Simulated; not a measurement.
Given:

KF:
```
KF
1.0
    0.00000     2.58128     2.58128
    2.58128     0.00000     2.58128
    2.58128     2.58128     0.00000
K F
1 1
Direct
  0.00000   0.00000   0.00000
  0.50000   0.50000   0.50000
```

This is the LDA-relaxed structure.

Problem. All from the unnamed program at the LDA level (PAW), unless another level is named. Predict the Born charges (a third of the trace).

Solution. K +1.15, F -1.15 e.

Problem. And the electronic dielectric constant ε∞ (DFPT)?

Solution. 2.10.

Problem. Give the static dielectric constant ε0 (ions relaxed, cell fixed).

Solution. 5.44.

Space group Fm-3m (rock salt). The cell was relaxed with LDA under the symmetry of its start; phonons on a q-mesh show no instability.

Potentials: the later of the program's two PAW sets.
